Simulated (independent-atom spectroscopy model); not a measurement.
Model calculation of the refractive index n = 1 − δ + i β from Henke atomic scattering factors, independent atoms; the tables cover 30 eV to 30 keV.

The intended calculation: Ca₂CoN₂, density 3.563 g/cm³, photon energy 1486.7 eV.

**Question.** The run returned δ = 3.208e-01 and β = 5.544e-02. What was wrong with the input?

**Answer.** The density was typed in kg/m³, 1000 times too large, and δ and β scale with it. The sound input gives δ = 3.208e-04 and β = 5.544e-05. The typed input was:

```yaml
formula: Ca2CoN2
density: 3563   # g/cm3
photon_energy: 1486.7   # eV
```
